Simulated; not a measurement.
Values for one crystal, relaxed and computed with PBEsol in a plane-wave PAW code; other levels are named.

- Volume per atom: 10.46 Å³
- Band gap: 6.96 eV (indirect)
- Highest zone-centre frequency (without LO–TO term): 1085 cm^-1
- Formation energy from the elements (no fitted shifts): -1.87 eV/atom
- Electronic dielectric constant ε∞ (DFPT): 2.72 (xx = yy), 2.73 (zz)
- Bulk modulus (Birch–Murnaghan fit): 637 kbar
- Pressure derivative B′: 2.9

Q: Pick the material that matches.
A) TiO2, anatase
B) CaTiO3, Pnma (Ca on 4c, Ti on 4b, O on 4c, O on 8d)
C) SiCO4, I-4 (Si on 2a, C on 2c, O on 8g)
D) LiNbO3, R3c (Li on 6a, Nb on 6a, O on 18b)

A: C, SiCO4, I-4 (Si on 2a, C on 2c, O on 8g)

The start of the workflow was typed in or built on a structure type; neither database checked (COD, Materials Project) lists it. Its standing as an ambient phase is unchecked. Symmetry was held in the PBEsol relaxation; of distortions, only those at the zone centre were tested. The references are the lowest solids computed at this level, not always the standard phases (solids in place of the gases).

Potentials: the earlier of the program's two PAW sets. The files were generated under PBE; for other functionals the program regenerates the frozen cores, and for LDA and PBEsol the local potential too.
